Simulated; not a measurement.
The relaxed structure here is a generated cell of Be: the first start was made by placing the elements on the sites of a structure type, and the end was not matched to a known phase here, so it may be hypothetical. Known forms of Be include space group No. 194.

A relaxed structure of Be. Space group Pa-3 (No. 205). All values below come from PBE (plane waves to 420 eV, PAW, scalar-relativistic).

```cif
data_Be8
_chemical_formula_sum 'Be8'
_space_group_name_H-M_alt 'Pa-3'
_space_group_IT_number 205
_space_group_name_Hall '-P 2ac 2ab 3'
_cell_length_a 4.02873
_cell_length_b 4.02873
_cell_length_c 4.02873
_cell_angle_alpha 90.000
_cell_angle_beta 90.000
_cell_angle_gamma 90.000
loop_
_atom_site_label
_atom_site_type_symbol
_atom_site_symmetry_multiplicity
_atom_site_Wyckoff_symbol
_atom_site_fract_x
_atom_site_fract_y
_atom_site_fract_z
_atom_site_occupancy
Be1 Be 8 c 0.14569 0.14569 0.14569 1
```

| Property | Value |
|---|---|
| Volume per atom | 8.17 Å³ |
| Band gap | no gap (metallic) |
| Density of states at the Fermi level | about 0.15 states/eV/atom (0.05 eV Fermi–Dirac broadening, 12×12×12 k-mesh) |
| Shortest distances | Be–Be 2.03 Å |
| k-mesh | 12×12×12 |

Band energies at high-symmetry points (eV from the Fermi level; labels of this space group; no spin-orbit coupling), from −5 eV up to 4.4 eV:

```json
[
 {"point": "Γ", "energies": "-4.71 -4.71 -4.71 -3.81 -3.81 -3.81 1.81 1.81 2.27 2.27 2.27"},
 {"point": "X", "energies": "-3.93 -3.93 -2.70 -2.70 -2.25 -2.25 -0.20 -0.20 3.96 3.96"},
 {"point": "M", "energies": "-2.09 -2.09 -2.09 -2.09 1.77 1.77 1.77 1.77"},
 {"point": "R", "energies": "–"},
 {"point": "X1", "energies": "-3.93 -3.93 -2.70 -2.70 -2.25 -2.25 -0.20 -0.20 3.96 3.96"}
]
```

No spin polarisation in the result.

The run could not lose the symmetry of its start, so the end can be a saddle point.
